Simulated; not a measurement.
An unnamed-code run. Input:

Unnamed-code input:
```yaml
crystal:
  lattice:
    - [4.2052285596, 1.5560607849, 0.0]
    - [-4.2052285596, 1.5560607849, 0.0]
    - [-3.4936372277, 0.0, 6.2464405161]
  atoms:
    - { symbol: V, position: [0.1563410187, 0.8436589813, 0.6982775565] }
    - { symbol: V, position: [0.8436589813, 0.1563410187, 0.3017224435] }
    - { symbol: P, position: [0.8572095311, 0.1427904689, 0.9697109181] }
    - { symbol: P, position: [0.1427904689, 0.8572095311, 0.0302890819] }
    - { symbol: P, position: [0.6008415237, 0.3991584763, 0.4033277427] }
    - { symbol: P, position: [0.3991584763, 0.6008415237, 0.5966722573] }
kpoints:
  mp_grid: { grid: [14, 14, 7] }
  band_path:
    path:
      - [[0.0, 0.0, 0.0], [0.294938453, 0.294938453, 0.0]]  # Γ-C
      - [[-0.294938453, 0.705061547, 0.0], [-0.5, 0.5, 0.0], [0.0, 0.0, 0.0], [-0.5, 0.5, 0.5], [-0.2691606379, 0.7308393621, 0.5]]  # C_2-Y_2-Γ-M_2-D
      - [[0.2691606379, 0.2691606379, 0.5], [0.0, 0.0, 0.5], [0.0, 0.0, 0.0]]  # D_2-A-Γ
      - [[0.0, 0.5, 0.5], [0.0, 0.0, 0.0], [0.0, 0.5, 0.0]]  # L_2-Γ-V_2
    npoints: 12
hamiltonian:
  xc: r2scan
  pseudopotentials: { kind: paw }
scf:
  n_extra_bands: 12
  convergence: { dr2_threshold: 0.0000000001 }
  occupations: { method: gaussian, width: 0.05 }
checkpoint: { write: metal.run }
output:
  forces: true
  stress: true
  eigenvalues: true
  cutoff_correction: 700 eV
  dos:
    e_range: [-15.0, 12.0]
    de: 0.05
    nscf_kmesh: { grid: [22, 22, 10] }
    projected: { site_lists: { cell: [P, V] } }
```

Output (shortened):

```
Pseudopotentials: kind: paw
Pseudopotential: V, paw, valence charge 13
Pseudopotential: P, paw, valence charge 5
Functional definition: r2SCAN
Crystal: 6 atoms, lattice volume = 81.748 Å³
Basis set: ecut = 500 eV, 2095 PW (Γ), exchange–correlation on 144×144×216 points (64 copies of the dense FFT grid, shifted against one another)
Bands: 35, of which v1, the nominal top of the filled ones, is band 23 counted from 1 (22 counted from 0)
Symmetry: 4 space group operations
Space group: C2/m (ITA 12), of the structure as read, at distance tolerance 4.3e-5 Å
k-points: 372 of 1372
PAW frozen core: V, regenerated for the run's functional
PAW frozen core: P, regenerated for the run's functional
Initial wavefunctions: pseudopotential atomic-orbital guess
Eigensolver: davidson
Functional: x = r2scan, c = r2scan; τ floored in thin density (d = 2e-4 eV/Å³)
SCF iter   1: F=—  HF=-8874.576003 eV  |F-HF|=—  |Δ(HF+E_count)|=         —  Δρ=1.66e-2  dr2=2.01e-1  dr2_τ=7.47e-2  ethr=1.77e-3  ⟨swp⟩=6.1  Hψ=60283  notcnv=0  defer=110
all-band conjugate gradients solve this SCF's bands
preconditioner: auto → Kerker (q_TF=auto, 2.479 Å⁻¹)
SCF iter   2: F=—  HF=-8874.748314 eV  |F-HF|=—  |Δ(HF+E_count)|=   1.72e-1  Δρ=1.03e-2  dr2=9.93e-2  dr2_τ=6.17e-3  ethr=4.37e-4  ⟨swp⟩=2.8  Hψ=27338  notcnv=0  defer=1724
SCF iter   3: F=—  HF=-8874.741397 eV  |F-HF|=—  |Δ(HF+E_count)|=   6.92e-3  Δρ=4.35e-3  dr2=6.59e-3  dr2_τ=6.29e-4  ethr=2.16e-4  ⟨swp⟩=2.0  Hψ=15832  notcnv=0  defer=1724
SCF iter   4: F=—  HF=-8874.746957 eV  |F-HF|=—  |Δ(HF+E_count)|=   5.56e-3  Δρ=5.98e-4  dr2=4.86e-4  dr2_τ=4.69e-5  ethr=1.43e-5  ⟨swp⟩=2.0  Hψ=18142  notcnv=0  defer=1724
SCF iter   5: F=—  HF=-8874.747011 eV  |F-HF|=—  |Δ(HF+E_count)|=   5.37e-5  Δρ=1.89e-4  dr2=3.24e-5  dr2_τ=2.68e-6  ethr=1.06e-6  ⟨swp⟩=2.0  Hψ=13057  notcnv=0  defer=1724
SCF iter   6: F=—  HF=-8874.747010 eV  |F-HF|=—  |Δ(HF+E_count)|=   2.40e-7  Δρ=5.86e-5  dr2=2.95e-6  dr2_τ=1.48e-7  ethr=7.05e-8  ⟨swp⟩=2.0  Hψ=16391  notcnv=0  defer=1724
SCF iter   7: F=—  HF=-8874.747075 eV  |F-HF|=—  |Δ(HF+E_count)|=   6.47e-5  Δρ=3.03e-5  dr2=1.03e-6  dr2_τ=4.22e-8  ethr=6.41e-9  ⟨swp⟩=2.4  Hψ=18996  notcnv=0  defer=1724
SCF iter   8: F=—  HF=-8874.747075 eV  |F-HF|=—  |Δ(HF+E_count)|=   4.58e-8  Δρ=7.85e-6  dr2=7.01e-8  dr2_τ=1.38e-9  ethr=2.23e-9  ⟨swp⟩=1.8  Hψ=12106  notcnv=0  defer=1724
SCF iter  11: F=-8874.747075 eV  HF=-8874.747075 eV  |F-HF|=1.46e-11  |Δ(HF+E_count)|=  2.00e-11  Δρ=1.39e-7  dr2=2.40e-11  dr2_τ=4.54e-13  ethr=1.00e-12  ⟨swp⟩=9.3  Hψ=55336  notcnv=0
SCF 1 converged in 11 iterations: F = -8874.747075 eV  dr2 = 2.40e-11
NSCF: frozen V_eff on 112 k-points
NSCF: frozen V_eff on 1278 k-points
WARN: pass on a band path, mesh or list of k-points …
SCF converged after 11 iterations
Free energy (F): -8874.747075 eV
Harris-Foulkes:  -8874.747075 eV  (|F-HF|=1.46e-11)
Internal energy: -8874.746418 eV  (E = F + TS)
E sigma→0 (E₀):  -8874.746747 eV
Entropy (-TS):   -0.000657 eV (-0.109 meV/atom)
Estimated correction to a cutoff of 700 eV: -0.005304 eV
Fermi energy:    13.175366 eV
--- Per-component energies (eV) ---
  E_band       = -296.934631
  E_kinetic    = 966.083926
  E_local      = -2802.615164  (includes V_loc(G=0)·N_el)
  E_nonlocal   = 37.846632
  E_hartree    = 1272.268182
  E_xc         = -493.322697
  E_vxc        = -638.953664  (∫ρ·V_xc dr)
  E_paw        = -4545.560131  (= ΣΔE_a)
  E_vpaw       = -440.799934  (= ΣTr[D̂ρ^β])
  E_aug_tail   = 0.000363  (compensation charges beyond the density's cutoff)
  E_vtau       = 36.967136  (kinetic-family band-sum trace: ∫τ·v_τ [+ j·A + Jᵃ·Aᵃ] dr)
  E_ewald      = -3308.552598
  E_core_change = -0.894930  (= ΣΔE_core)
  E_smearing   = -0.000657  (= −TS)
  E_closure    =  0.000000  (closes the sum)
  Σ components = -8874.747075   (vs F -8874.747075, Δ=0.00e0)
  [band-id]    e_kinetic+e_local+e_nonlocal+2·e_hartree+e_vxc+e_vpaw+e_augmentation_tail+e_vtau = -296.934342   (vs E_band -296.934631, Δ=2.89e-4)
--- Forces (eV/Å), atoms counted from 1 ---
  atom   1  V      0.00054176     0.00000000     0.00060408
  atom   2  V     -0.00054176     0.00000000    -0.00060408
  atom   3  P      0.00151182     0.00000000    -0.00065671
  atom   4  P     -0.00151182     0.00000000     0.00065671
  atom   5  P      0.00004227     0.00000000    -0.00093789
  atom   6  P     -0.00004227     0.00000000     0.00093789
  max |Σ_I F_I| component: 1.08e-19 eV/Å
--- Stress (GPa, compression-positive) ---
       -0.001268       0.000000      -0.004276
        0.000000       0.008249       0.000000
       -0.004276       0.000000       0.001516
  P = ⅓ Tr σ = 0.0028 GPa (0.028 kbar)
  The stress holds the Pulay correction. Without it, at fixed plane waves, as pw.x and ABINIT print it: P = -0.0380 GPa
  The stress includes an estimate of the error left by incomplete SCF convergence (largest component -0.0001 GPa).
--- Band table (eV; the first three rows and the last of 372) ---
  k-point 0: bands = ["-53.5742", "-53.5522", "-26.4125", "-26.3108", "-26.2890", "-26.2683", "-26.2572", "-26.1753", "-2.2762", "-0.0342", "3.0593", "5.3250", "6.0522", "7.4937", "7.7255", "10.3475", "11.1969", "11.2067", "11.2657", "11.2876", "12.0554", "12.2272", "12.2321", "13.6229", "14.6773", "15.3135", "15.8105", "16.0182", "16.5276", "16.6912", "17.5292", "17.5844", "17.8514", "18.6891", "19.6889"]
  k-point 1: bands = ["-53.5742", "-53.5522", "-26.4109", "-26.3118", "-26.2892", "-26.2681", "-26.2572", "-26.1757", "-2.2096", "-0.2172", "3.2260", "5.3508", "6.1079", "7.4079", "7.7782", "10.4164", "10.7079", "11.0585", "11.4311", "11.4572", "12.0408", "12.2088", "12.2662", "13.7031", "14.7965", "15.0127", "15.7878", "16.1657", "16.5618", "16.6122", "17.3383", "17.9278", "17.9851", "18.5859", "19.7416"]
  k-point 2: bands = ["-53.5741", "-53.5523", "-26.4073", "-26.3143", "-26.2895", "-26.2678", "-26.2574", "-26.1768", "-2.0196", "-0.6289", "3.5508", "5.4145", "6.2925", "7.2681", "7.8350", "9.8937", "10.6963", "10.9729", "11.4545", "11.4610", "12.1154", "12.2232", "12.3418", "13.6648", "14.7310", "15.0898", "15.7458", "16.2219", "16.2547", "16.7211", "17.2450", "18.1344", "18.3773", "18.5754", "19.9584"]
  k-point 371: bands = ["-53.5740", "-53.5523", "-26.4098", "-26.3203", "-26.2899", "-26.2680", "-26.2575", "-26.1775", "-0.2254", "-0.1444", "1.4251", "1.7723", "6.5705", "6.8521", "10.9039", "10.9211", "11.1558", "11.3308", "11.5438", "11.9705", "12.2971", "12.7471", "13.2186", "13.4193", "14.7146", "14.9694", "15.0797", "15.7033", "16.4731", "17.0306", "17.5747", "17.8752", "18.3098", "18.8415", "18.9175"]
  band table: 35 of 35 bands, residual norms ≤ 1.0e-3 eV
```

Cost: about 2.7 core-minutes (a rough figure) on shared cores.

The workflow started from a Materials Project entry (that database holds measured and hypothetical structures alike); the Crystallography Open Database copy checked does not list it. Whether it is the stable phase at ambient conditions was not checked. The cell was relaxed with r²SCAN under the symmetry of its start; whether a distortion lowers the energy is not shown. The run is not spin-polarised.

Potentials: the later of the program's two PAW sets.

The unnamed code is a plane-wave DFT program.
